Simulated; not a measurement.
HgS (zinc blende, F-43m) under volume change, HSE06 in a plane-wave PAW code, scaled uniformly.

| V (Å³/atom) | E − E(relaxed) (meV/atom) | P (GPa) | gap on the k-mesh (eV) |
|---|---|---|---|
| 23.639 | 46.7 | 7.00 | 0.51 |
| 24.419 | 19.5 | 4.24 | 0.47 |
| 25.198 | 4.6 | 1.93 | 0.42 |
| 25.977 | 0.0 | -0.01 | 0.37 |
| 26.757 | 4.1 | -1.65 | 0.32 |
| 27.536 | 15.5 | -3.02 | 0.27 |
| 28.315 | 33.0 | -4.17 | 0.22 |

Problem. What does a third-order Birch–Murnaghan fit give for V₀, B₀ and B′?

Solution. V₀ = 25.97 Å³/atom, B₀ = 59.4 GPa, B′ = 4.8.

Problem. How does the gap respond to pressure near equilibrium?

Solution. dE_g/d ln V ≈ -1.6 eV, so dE_g/dP = −(dE_g/d ln V)/B₀ ≈ 28 meV/GPa (for the gap sampled on this mesh).

The HSE06 relaxation kept the symmetry of its start. Spin–orbit coupling is left out wherever it is not named.

Potentials: the later of the program's two PAW sets.
